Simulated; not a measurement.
## Relaxing Zn$_{3}$Cd

All numbers below come from DFT PBE, scalar-relativistic, plane waves, PAW. Run with 420 eV cutoff, 14×10×8 k-mesh, Gaussian smearing of 0.10 eV, no spin polarisation.

What was changed: 1 of 4 Zn sites taken by Cd, cell and atoms relaxed.

Command:

```bash
dft run input.yaml --threads 1 --pin off --max-ram 2560MiB --backend cpu --events-out ev --progress --plain --runs-dir out
```

Input:

```yaml
crystal:
  lattice:
    - [-1.3639646568, -2.3624560853, 0.0]
    - [-4.0918939703, 2.3624560853, 0.0]
    - [0.0, 0.0, -5.2906960163]
  atoms:
    - { symbol: Cd, position: [1.0, 0.6666666667, 0.75] }
    - { symbol: Zn, position: [0.5, 0.1666666667, 0.75] }
    - { symbol: Zn, position: [0.0, 0.3333333333, 0.25] }
    - { symbol: Zn, position: [0.5, 0.8333333333, 0.25] }
basis:
  ecutwfc: 420
kpoints:
  mp_grid: { grid: [14, 10, 8] }
hamiltonian:
  xc: pbe
scf:
  occupations: { method: gaussian, width: 0.1 }
output:
  forces: true
  stress: true
  eigenvalues: true
relax:
  adjacent_minimum: "off"
  f_tol: 0.015
  max_steps: 60
  cell: { stress_tol: 0.15 }
```

F is the free energy. Steps run on the plane waves of an earlier cell, but the last one, and at times one on the way, on a freshly chosen basis, so a repeated geometry can differ a little in energy.

Steps:

```
step F − F(1) (eV) largest force component (eV/Å) V (Å³/atom) P (GPa)
   1         0.0000                           0.127       17.048     1.78
   2        -0.0132                           0.055       17.499    -0.03
   3        -0.0190                           0.019       17.466    -0.17
   4        -0.0259                           0.010       17.384    -0.13
   5        -0.0279                           0.032       17.024     0.52
   6        -0.0339                           0.007       17.228     0.01
   7        -0.0325                           0.012       17.342    -0.15
   8        -0.0345                           0.005       17.272    -0.04
   9        -0.0346                           0.007       17.270    -0.03
  10        -0.0353                           0.006       17.270    -0.02
```

Relaxed structure:

```cif
data_structure
_symmetry_space_group_name_H-M 'P 1'
_symmetry_Int_Tables_number 1
_cell_length_a 2.8434
_cell_length_b 4.7697
_cell_length_c 5.0935
_cell_angle_alpha 90.000
_cell_angle_beta 90.000
_cell_angle_gamma 90.000
_cell_volume 69.08
loop_
_atom_site_label
_atom_site_type_symbol
_atom_site_fract_x
_atom_site_fract_y
_atom_site_fract_z
_atom_site_occupancy
Cd1 Cd 0.00000 0.66066 0.75000 1
Zn1 Zn 0.50000 0.16163 0.75000 1
Zn2 Zn 0.00000 0.33142 0.25000 1
Zn3 Zn 0.50000 0.84629 0.25000 1
```

Symmetry: Pmm2, No. 25, orthorhombic system. Conventional cell: a = 2.843 Å, b = 5.094 Å, c = 4.770 Å, α = 90.00°, β = 90.00°, γ = 90.00°. Around Cd (site symmetry mm2) lie 10 Zn at 2.77 to 3.05 Å and 2 Cd at 2.84 Å. Zn (site symmetry mm2) is surrounded by 4 Cd at 2.77 to 2.78 Å and 8 Zn at 2.84 to 3.03 Å. Zn (site symmetry mm2) is surrounded by 10 Zn at 2.72 to 3.03 Å and 2 Cd at 2.99 Å. Zn (site symmetry mm2) has 8 Zn at 2.72 to 2.96 Å and 4 Cd at 3.05 Å as nearest neighbours.

The run converged. It took 4.3 min on 1 thread of Intel(R) Xeon(R) 6975P-C (Granite Rapids), on a shared host, peak memory 0.7 GiB.